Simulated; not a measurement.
ZnO (rock salt, space group No. 225), a = 4.2679 Å, b = 4.2679 Å, c = 4.2679 Å, α = 90.00°, β = 90.00°, γ = 90.00°; the cell used has 2 atoms.

Relaxed with r²SCAN.

Question: Which orbitals make up the states near the band edges in DFT-r²SCAN with PAW potentials?

Answer: Top 1 eV of the valence band: O 2p 80 %, Zn 3d 18 %. Bottom 1 eV of the conduction band: Zn 4s 57 %, O 2s 29 %, O 2p 13 %. Projections are on Löwdin-orthogonalised atomic valence shells; empty p or d shells of many metals are not among them.

Question: Tabulate the density of states.

Answer: States/eV per cell of 2 atoms, in 0.25 eV bins, energy from the valence-band maximum.

| E (eV) | total | Zn 3d | O 2p | Zn 4s |
|---|---|---|---|---|
| -7.56 | 0.00 | 0.00 | 0.00 | 0.00 |
| -7.31 | 0.22 | 0.08 | 0.10 | 0.04 |
| -7.06 | 0.50 | 0.19 | 0.23 | 0.08 |
| -6.81 | 0.91 | 0.38 | 0.41 | 0.12 |
| -6.56 | 1.71 | 0.77 | 0.72 | 0.19 |
| -6.31 | 1.96 | 0.94 | 0.82 | 0.18 |
| -6.06 | 1.40 | 0.74 | 0.56 | 0.08 |
| -5.81 | 6.42 | 4.57 | 1.75 | 0.03 |
| -5.56 | 5.67 | 4.51 | 1.11 | 0.01 |
| -5.31 | 3.22 | 2.84 | 0.36 | 0.01 |
| -5.06 | 1.67 | 1.53 | 0.13 | 0.00 |
| -4.81 | 3.58 | 3.49 | 0.08 | 0.00 |
| -4.56 | 11.88 | 11.68 | 0.13 | 0.00 |
| -4.31 | 0.86 | 0.80 | 0.03 | 0.00 |
| -4.06 | 0.31 | 0.23 | 0.06 | 0.00 |
| -3.81 | 1.63 | 0.99 | 0.52 | 0.09 |
| -3.56 | 3.69 | 2.02 | 1.27 | 0.30 |
| -3.31 | 1.63 | 0.73 | 0.66 | 0.16 |
| -3.06 | 1.28 | 0.40 | 0.74 | 0.08 |
| -2.81 | 1.17 | 0.28 | 0.79 | 0.04 |
| -2.56 | 1.06 | 0.23 | 0.76 | 0.03 |
| -2.31 | 1.13 | 0.23 | 0.84 | 0.02 |
| -2.06 | 1.32 | 0.26 | 0.99 | 0.03 |
| -1.81 | 1.49 | 0.27 | 1.15 | 0.03 |
| -1.56 | 1.65 | 0.26 | 1.32 | 0.02 |
| -1.31 | 1.53 | 0.25 | 1.22 | 0.02 |
| -1.06 | 1.40 | 0.25 | 1.11 | 0.01 |
| -0.81 | 1.34 | 0.24 | 1.07 | 0.01 |
| -0.56 | 1.36 | 0.24 | 1.08 | 0.00 |
| -0.31 | 1.35 | 0.24 | 1.08 | 0.00 |
| -0.06 | 0.67 | 0.12 | 0.54 | 0.00 |
| 0.19 | 0.00 | 0.00 | 0.00 | 0.00 |
| 0.44 | 0.00 | 0.00 | 0.00 | 0.00 |
| 0.69 | 0.00 | 0.00 | 0.00 | 0.00 |
| 0.94 | 0.00 | 0.00 | 0.00 | 0.00 |
| 1.19 | 0.00 | 0.00 | 0.00 | 0.00 |
| 1.44 | 0.00 | 0.00 | 0.00 | 0.00 |
| 1.69 | 0.00 | 0.00 | 0.00 | 0.00 |
| 1.94 | 0.01 | 0.00 | 0.00 | 0.01 |
| 2.19 | 0.01 | 0.00 | 0.00 | 0.01 |
| 2.44 | 0.02 | 0.00 | 0.00 | 0.01 |
| 2.69 | 0.03 | 0.00 | 0.01 | 0.01 |
| 2.94 | 0.03 | 0.00 | 0.01 | 0.02 |
| 3.19 | 0.04 | 0.00 | 0.01 | 0.02 |
| 3.44 | 0.05 | 0.00 | 0.01 | 0.03 |
| 3.69 | 0.06 | 0.00 | 0.01 | 0.03 |
| 3.94 | 0.07 | 0.00 | 0.02 | 0.04 |
| 4.19 | 0.08 | 0.00 | 0.02 | 0.05 |
| 4.44 | 0.10 | 0.00 | 0.03 | 0.05 |
| 4.69 | 0.11 | 0.00 | 0.03 | 0.06 |
| 4.94 | 0.13 | 0.00 | 0.04 | 0.07 |
| 5.19 | 0.19 | 0.00 | 0.04 | 0.12 |
| 5.44 | 0.28 | 0.00 | 0.05 | 0.19 |
| 5.69 | 0.37 | 0.00 | 0.07 | 0.25 |
| 5.94 | 0.50 | 0.00 | 0.09 | 0.33 |
| 6.19 | 0.64 | 0.00 | 0.11 | 0.39 |
| 6.44 | 0.67 | 0.00 | 0.11 | 0.39 |

Space group Fm-3m (rock salt). This is a known high-pressure phase of the composition, computed here at zero pressure and temperature. The cell was relaxed with r²SCAN under the symmetry of its start; whether a distortion lowers the energy is not shown.

Potentials: the earlier of the program's two PAW sets.
